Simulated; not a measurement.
BeO:
```xyz
4
Lattice="2.6928 0.0000 0.0000 -1.3464 2.3320 0.0000 0.0000 0.0000 4.3726" Properties=species:S:1:pos:R:3 pbc="T T T"
Be     0.0000     1.5547     4.3722
Be     1.3464     0.7773     2.1859
O      0.0000     1.5547     1.6511
O      1.3464     0.7773     3.8374
```

Cartesian axes are those of the cell as given.

Problem. Give the high-frequency dielectric tensor and the Born effective charge tensors of the independent atoms from DFPT, plane-wave PAW PBEsol.

Solution. 
ε∞:
```
3.11  0.00  0.00
0.00  3.11  0.00
0.00  0.00  3.17
```
Z* of atom 1 (Be), rows: field, columns: displacement, in e:
```
1.79  0.00  0.00
0.00  1.79  0.00
0.00  0.00  1.85
```
Z* of atom 3 (O), rows: field, columns: displacement, in e:
```
-1.79   0.00   0.00
 0.00  -1.79   0.00
 0.00   0.00  -1.85
```

Space group P6_3mc (wurtzite). The cell was relaxed with PBEsol under the symmetry of its start.

Potentials: the earlier of the program's two PAW sets. The files were generated under PBE; for other functionals the program regenerates the frozen cores, and for LDA and PBEsol the local potential too.
